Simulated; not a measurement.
Here is the system:

AlV2C (the MAX phase V2AlC, MAX-211 type, space group P6_3/mmc)

```
AlV2C
1.0
    2.90520     0.00000     0.00000
   -1.45260     2.51598     0.00000
    0.00000     0.00000    13.13458
Al V C
2 4 2
Direct
  0.33333   0.66667   0.75000
  0.66667   0.33333   0.25000
  0.33333   0.66667   0.08521
  0.66667   0.33333   0.58521
  0.66667   0.33333   0.91479
  0.33333   0.66667   0.41479
  0.00000   0.00000   0.00000
  0.00000   0.00000   0.50000
```

The volume is varied about the relaxed value V₀ at fixed cell shape. The atoms relax within the cell's symmetry.

All values below come from PBE (plane waves to 420 eV, PAW, scalar-relativistic). k mesh 18×18×4 (Γ-centred), Fermi-Dirac smearing 0.05 eV. The energy includes the smearing's −TS. Compression counts positive. With the shape held, the modulus is that of even scaling; a crystal free to change shape is softer. AlV2C is run without spin polarisation. The cell was built from the MAX-211 prototype, the structure in which V2AlC is known to form. AlV2C was relaxed with its symmetry unable to fall. The zero of ΔE is the relaxed starting cell.

The scan covers V/V₀ from 0.900 to 1.100 in 9 points.

Q: What is ΔE at V/V₀ = 0.900?

A: 78 meV/atom.

Q: What pressure does the cell carry at V/V₀ = 0.900?

A: 22.9 GPa.

Q: What is ΔE at V/V₀ = 1.100?

A: 54 meV/atom.

(Under strain, the slope of the energy per volume gives the stress and its curvature an elastic modulus.)
